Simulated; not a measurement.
BeO (wurtzite, space group No. 186) at seven volumes, DFT-r²SCAN with PAW potentials, shape and atoms relaxed at each. One row is withheld.

```csv
V (Å³/atom),P (GPa),gap on the k-mesh (eV)
6.230,?,?
6.436,15.64,9.25
6.641,7.26,8.89
6.847,0.00,8.55
7.052,-6.30,8.23
7.258,-11.78,7.93
7.463,-16.54,7.64
```

Problem. Fit the shown pressures and predict the withheld one.

Solution. P = (3/2)B₀(x^(7/2) − x^(5/2))[1 + (3/4)(B′ − 4)(x − 1)] with x = (V₀/V)^(2/3). Least squares on the six rows gives V₀ = 6.847 Å³/atom, B₀ = 225 GPa, B′ = 3.72. At V = 6.230, x = 1.0650 and P = 25.32 GPa. The run itself gave 25.31 GPa.

Problem. Do the same for the gap.

Solution. A parabola in y = ln(V/V₀) gives E_g = 8.55 + (-11.0)y + (5)y² eV; at y = -0.0944 that is 9.63 eV. The run gave 9.64 eV.

Space group P6_3mc (wurtzite). The r²SCAN relaxation kept the symmetry of its start; phonons on a q-mesh show no instability.

Potentials: the earlier of the program's two PAW sets. The files were generated under PBE; for other functionals the program regenerates the frozen cores, and for LDA and PBEsol the local potential too.
